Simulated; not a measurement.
Which starts lead to the lowest Si3Se2 cell?

All numbers below come from DFT PBE, scalar-relativistic, plane waves, PAW. The screen uses 420 eV, coarse Γ-centred meshes (up to 0.6 Å⁻¹ on the start cell), Gaussian smearing of 0.2 eV, tolerances of 0.08 eV/Å and 0.8 GPa and 16 steps at most, with the symmetry of each start kept. No spin polarisation. Energies are free energies per atom, good to about 0.1 eV/atom between metallic cells, end volumes are rough, and groups of ends are read at 0.1 Å.

The candidates are structure types from databases with the species swapped, cells proposed by chemical analogy and random cells on Wyckoff sites, with guessed sizes.

```
 #                     made from                     sites  V start (Å³/atom)
 1           random sites (Immm)          Si 4j, 2d; Se 4i               22.3
 2           random sites (R-3m)  Si 9e, 9d; Se 3b, 6c, 3a               25.1
 3           random sites (Immm)          Si 2a, 4i; Se 4i               20.9
 4           random sites (Pmmn)      Si 2b, 2a, 2b; Se 4c               24.2
 5           random sites (Pmna)          Si 4g, 2a; Se 4g               19.9
 6   proposed by analogy (P-3m1)          Si 2d, 1a; Se 2d               20.5
 7             Bi2Te3 cell (R3m)  Si 3a, 3a, 3a; Se 3a, 3a               20.7
 8            Ba2Bi3 cell (Immm)          Si 2a, 4h; Se 4j               23.5
 9  proposed by analogy (P4/mbm)          Si 4h, 2a; Se 4g               19.5
10              Ni3S2 cell (R32)              Si 9e; Se 6c               18.0
11         random sites (P6_3mc)          Si 6c; Se 2a, 2a               23.0
12            Tl2F3 cell (Pm-3m)          Si 3d; Se 1b, 1a               20.5
13            P2Rh3 cell (P-4m2)          Si 1a, 2g; Se 2g               17.6
14             Ni3Se2 cell (R32)              Si 9d; Se 6c               17.9
15    proposed by analogy (R-3m)          Si 6c, 3a; Se 6c               19.5
16         random sites (P6/mmm)              Si 3f; Se 2d               20.0
17          random sites (Fd-3m)        Si 16c, 8b; Se 16d               19.7
18       random sites (P6_3/mmc)          Si 4e, 2b; Se 4f               23.9
19             Hf2Te3 cell (R-3)     Si 18f; Se 3b, 6c, 3a               20.0
20            Bi2Te3 cell (R-3m)          Si 3a, 6c; Se 6c               20.9
21   proposed by analogy (P-4m2)          Si 2g, 1a; Se 2f               25.7
22           random sites (Cmme)          Si 8l, 4f; Se 8n               22.4
23   proposed by analogy (I-4m2)          Si 4f, 2a; Se 4e               22.7
24         random sites (P4/mmm)          Si 2h, 1b; Se 2e               24.8
25           random sites (Cmm2)          Si 4c, 2a; Se 4c               19.7
```

Task: What does the screen give?

Result: The lowest end has space group I-4m2 (No. 119) and 25.2 Å³/atom; only candidate 23 reaches it. The lowest start before relaxing, candidate 23, is that one. 1 other end lies within 0.1 eV/atom of it, so the top isn't resolved yet.

| # | E start (eV/atom) | E end (eV/atom) | end group | V end (Å³/atom) | finished | same end as |
| --- | --- | --- | --- | --- | --- | --- |
| 23 | 0.07 | 0.00 | I-4m2 | 25.2 | yes | - |
| 21 | 0.07 | 0.02 | P-4m2 | 27.4 | yes | - |
| 7 | 0.43 | 0.16 | R-3m | 20.5 | yes | - |
| 6 | 0.26 | 0.18 | P-3m1 | 22.8 | yes | - |
| 15 | 0.56 | 0.27 | R-3m | 20.9 | yes | - |
| 20 | 0.54 | 0.27 | R-3m | 21.1 | yes | 15 |
| 19 | 0.85 | 0.38 | R-3 | 21.2 | stopped early | - |
| 13 | 0.90 | 0.42 | P-4m2 | 21.0 | yes | - |
| 25 | 2.34 | 0.47 | Cmm2 | 23.7 | yes | - |
| 8 | 0.73 | 0.50 | Immm | 18.7 | yes | - |
| 1 | 0.75 | 0.51 | I4/mmm | 19.4 | yes | - |
| 22 | 3.30 | 0.52 | Pmmm | 22.0 | yes | - |
| 11 | 3.50 | 0.53 | P6_3/mmc | 37.3 | yes | - |
| 3 | 4.05 | 0.55 | Immm | 20.3 | stopped early | - |
| 10 | 1.02 | 0.56 | R32 | 24.2 | yes | - |
| 5 | 1.12 | 0.58 | Pmna | 20.3 | yes | - |
| 14 | 0.95 | 0.60 | R32 | 20.6 | yes | - |
| 18 | 2.41 | 0.63 | P6_3/mmc | 24.3 | yes | - |
| 16 | 1.57 | 0.66 | P6/mmm | 22.2 | yes | - |
| 9 | 1.02 | 0.67 | P4/mbm | 21.1 | yes | - |
| 4 | 1.43 | 0.68 | P4/nmm | 23.3 | yes | - |
| 24 | 1.24 | 0.74 | P4/mmm | 24.6 | yes | - |
| 2 | 2.16 | 0.81 | R-3m | 23.2 | stopped early | - |
| 17 | 1.75 | 1.27 | Fd-3m | 27.9 | yes | - |
| 12 | 1.41 | 1.32 | Pm-3m | 25.2 | yes | - |

Energies count from the lowest end; groups are read at 0.1 Å. Cells stopped early, at the step cap or the time limit, are upper bounds. Ends are matched loosely, so a merged end can be a slightly distorted copy, and ends listed apart can be strained forms of one structure.

Weakly bound directions are ill-defined at this level, which has no dispersion term (I-4m2, P-4m2, R-3m), and this can change margins and order among such cells. The runs shown took about 54 CPU minutes on Intel(R) Xeon(R) Processor @ 2.50GHz (Skylake/Cascade Lake), a shared host. Some types were kept out of the candidates beforehand, so the set may lack a known form.
